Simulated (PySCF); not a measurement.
## What different calculations give for C5H6Se (SMILES C=C1CC=C[Se]1)

**Molecular properties.** Dipole moment: 1.39 D (PBE/def2-TZVP, PySCF) [1]. Dipole moment: 1.50 D (PBE0/def2-TZVP, PySCF) [1]. Highest occupied level: -4.70 eV (PBE/def2-TZVP, PySCF) [1]. Highest occupied level: -5.66 eV (PBE0/def2-TZVP, PySCF) [1]. Mean static polarisability: 84.9 bohr³ (PBE/def2-TZVP, PySCF) [1]. Mean static polarisability: 82.9 bohr³ (PBE0/def2-TZVP, PySCF) [1]. Orbital gap: 3.46 eV (PBE/def2-TZVP, PySCF) [1]. Orbital gap: 5.37 eV (PBE0/def2-TZVP, PySCF) [1].

[1] gas phase, geometry PBE-D3(BJ)/def2-SVP.

Levels differ between rows, so values are not all on one footing.
